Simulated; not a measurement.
## Notes on YAgTe₂

```xyz
8
Lattice="4.4461 0.0000 0.0000 0.0000 4.4461 0.0000 0.0000 0.0000 11.0026" Properties=species:S:1:pos:R:3 pbc="T T T"
Ag    3.3346    1.1115    0.0000
Ag    1.1115    3.3346    0.0000
Y     1.1115    1.1115    8.4181
Y     3.3346    3.3346    2.5845
Te    1.1115    1.1115    3.5428
Te    3.3346    3.3346    7.4597
Te    3.3346    1.1115    5.5013
Te    1.1115    3.3346    5.5013
```

Level: r2SCAN, no spin polarisation; 500 eV; 8×8×3 Γ-centred mesh; fermi-dirac occupations (width 0.0483 eV); the program, fixed geometry.

(1) Which element gives electrons and which takes them?

(2) Which atom feels the largest force, and which way?

(3) Is there a gap?

(4) Describe some of the short contacts.

(5) Is the cell too large or too small?

Origin: a known structure type with other elements, at an estimated volume, so it need not be a known compound. Caveats: atoms or cell far from equilibrium.

Results:

(1) Bader charges in e: Y +1.72, Ag -0.52, Te -0.97 to -0.23. In the mean Y gives up most and Te takes most.

(2) The largest is on Te5 (and as large on other atoms): 4.82 eV/Å, components (0.00, 0.00, -4.82). It makes 131° with the line to a nearest neighbour, Te7 at 2.96 Å.

(3) It is a metal, with about 3.9 states/eV a cell as the mean within 0.25 eV of the Fermi level, mostly Te p (38 %) and Y d (37 %).

(4) Te–Te at 2.96 Å: least valence density 0.30 e/Å³ and ELF 0.38 there. Ag–Ag at 3.14 Å: least valence density 0.14 e/Å³ and ELF 0.16 there. Y–Te at 3.29 Å: least valence density 0.15 e/Å³ and ELF 0.20 there. These are pseudo-fields; inside the PAW spheres they differ from the all-electron ones.

(5) The pressure is 3.7 GPa (compression positive), so with the atoms held at these fractions the cell would first expand; the forces are large, so a full relaxation may end otherwise. The principal stresses 3.0, 3.0, 5.0 GPa differ, so its shape would change too.

Run time: the run behind this (8 atoms in its input) took 2.3 min (wall time) on one thread (processor not recorded). The program was a development build.
